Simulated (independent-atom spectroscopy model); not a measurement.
## X-ray reflectivity of Pd / ZnSe / WSe₂ / Al₂O₃

Model calculation of the specular X-ray reflectivity by Parratt recursion with Névot-Croce roughness and Henke factors; no beam divergence or background; θ is the grazing angle of incidence, not 2θ. Photon energy 6930.3 eV; layers from the top.

```csv
layer,density (g/cm³),thickness (nm),roughness of its top (nm)
Pd,11.42,11.1,0.54
ZnSe,4.71,8.43,0.13
WSe₂,8.38,2.07,0.69
Al₂O₃,3.95,substrate,0.38
```

```
θ (°)  log₁₀ R
  0.1    -0.02
 0.15    -0.03
  0.2    -0.04
 0.25    -0.05
  0.3    -0.07
 0.35    -0.09
  0.4    -0.13
 0.45    -0.18
  0.5    -0.26
 0.55    -0.40
  0.6    -0.72
 0.65    -1.40
  0.7    -1.76
 0.75    -1.69
  0.8    -1.78
 0.85    -1.69
  0.9    -1.62
 0.95    -1.77
    1    -2.28
 1.05    -4.40
  1.1    -2.71
 1.15    -2.37
  1.2    -2.44
 1.25    -2.67
  1.3    -2.72
 1.35    -2.67
  1.4    -2.82
 1.45    -3.36
  1.5    -4.47
 1.55    -3.31
  1.6    -3.01
 1.65    -3.03
  1.7    -3.23
 1.75    -3.47
  1.8    -3.58
 1.85    -3.75
  1.9    -4.27
 1.95    -4.79
    2    -3.95
 2.05    -3.64
  2.1    -3.60
 2.15    -3.73
  2.2    -3.96
 2.25    -4.19
  2.3    -4.44
 2.35    -4.83
  2.4    -4.85
 2.45    -4.40
  2.5    -4.16
 2.55    -4.11
  2.6    -4.22
 2.65    -4.42
  2.7    -4.64
 2.75    -4.85
  2.8    -5.02
 2.85    -4.96
  2.9    -4.73
 2.95    -4.55
    3    -4.51
 3.05    -4.59
```

The reflectivity stays below one half from 0.55° on. Away from its ends the grid shows 8 minima deeper than 0.02 in log₁₀ R, and log₁₀ R is -4.6 at 3.05°.
